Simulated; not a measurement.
Ga2O3:
```xyz
10
Lattice="6.1394 1.5237 0.0000 -6.1394 1.5237 0.0000 -1.3769 0.0000 5.6442" Properties=species:S:1:pos:R:3 pbc="T T T"
Ga    -2.8932     1.5237     3.8693
Ga     1.5163     1.5237     1.7748
Ga     4.7469     1.5237     1.1554
Ga    -6.1238     1.5237     4.4887
O     -0.9785     1.5237     4.1996
O     -0.3984     1.5237     1.4446
O      3.4104     1.5237     2.4679
O     -4.7873     1.5237     3.1763
O     -4.2610     1.5237     0.6178
O      2.8841     1.5237     5.0264
```

Relaxed with PBEsol.

### Question
Decompose the optical modes at the zone centre into irreducible representations, and say which are infrared and Raman allowed.

### Answer
Point group 2/m: Γ_opt = 10Ag + 4Au + 5Bg + 8Bu. Infrared: Au, Bu. Raman: Ag, Bg.

### Question
Assign frequencies (DFPT, DFT-PBEsol with PAW potentials; without the LO–TO term).

### Answer
Ag 106, Bg 108, Bg 142, Au 148, Ag 160, Bu 188, Ag 189, Bu 246, Bu 269, Au 294, Ag 307, Ag 337, Bg 343, Bu 344, Ag 383, Bu 413, Au 437, Ag 451, Bg 462, Bu 548, Ag 603, Bg 630, Ag 631, Au 640, Bu 662, Bu 714, Ag 733 cm⁻¹.

Subscripts of B labels follow the axes of the standard setting.

Space group C2/m. Symmetry was held in the PBEsol relaxation; of distortions, only those at the zone centre were tested.

Potentials: the earlier of the program's two PAW sets. The files were generated under PBE; for other functionals the program regenerates the frozen cores, and for LDA and PBEsol the local potential too.
